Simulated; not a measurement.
## BaTiO3: field gradients against cell size

Reference cell: a structure deposited in the COD, its atoms then relaxed with PBE in this cell.

```
Ba Ti O
1.0
     3.99980    0.00000    0.00000
     0.00000    3.99980    0.00000
     0.00000    0.00000    4.01800
Ba Ti O
1 1 3
Direct
  0.00000 0.00000 0.99703
  0.50000 0.50000 0.48265
  0.50000 0.50000 0.02227
  0.50000 0.00000 0.51302
  0.00000 0.50000 0.51302
```

Atoms are numbered from 1 in the order listed; like atoms form one site, named after its first atom.

Level of theory: DFT, PBE, plane waves and PAW, scalar-relativistic, 420 eV cutoff, Γ-centred 8×8×8 k-points, Fermi–Dirac smearing 0.02 eV.

The cell is scaled uniformly, and the ions relax again at each size.

V_zz in 10²¹ V/m²:

| V/V₀ | Ba V_zz (η) | Ti V_zz (η) | O3 V_zz (η) | O4 V_zz (η) |
| --- | --- | --- | --- | --- |
| 0.94 | -0.055 (0.00) | 0.35 (0.00) | 1.97 (0.00) | 2.04 (0.05) |
| 0.96 | -0.26 (0.00) | 0.19 (0.00) | 1.83 (0.00) | 2.32 (0.00) |
| 1.00 | -0.69 (0.00) | -0.10 (0.00) | 1.59 (0.00) | 2.80 (0.05) |
| 1.04 | -1.13 (0.00) | -0.42 (0.00) | 1.31 (0.00) | 3.21 (0.08) |
| 1.06 | -1.33 (0.00) | -0.60 (0.00) | 1.16 (0.00) | 3.40 (0.09) |

Problem. One more run gives Ba -0.91 (0.00), Ti -0.26 (0.00), O3 1.46 (0.00), O4 3.01 (0.06). At which V/V₀ was it made?

Solution. V/V₀ = 1.02. O4 changes steadily, and interpolating it between the rows gives 1.020. Logarithmic slopes d ln|V_zz|/d ln V over the series, for the sites that change steadily: Ba 23.6, O3 -4.3, O4 4.2. Point charges on a uniformly scaled lattice would give −1; atoms that shift within the cell as it changes, and charge that moves in the bonds, make the difference. Slopes far above 3 in size belong to small values that are left over from large contributions.

At this cell the principal stresses reach 5 GPa in size with PBE, which can matter for small gradients. Without spin–orbit coupling (the program notes it for Ba) the gradients can shift by some per cent, and by up to a factor of two, as the program warns.

Run times: 7 timed runs behind this (inputs of 5 atoms) took 42 to 63 s of wall time each (median 46 s), on one thread of Intel Xeon Platinum 8488C (Sapphire Rapids). Launch command: `dft run input.yaml --threads 1 --pin off --max-ram 3072MiB --backend cpu --events-out ev --progress --plain --runs-dir out`. The hosts were shared, so the times are rough. The program was a development build.
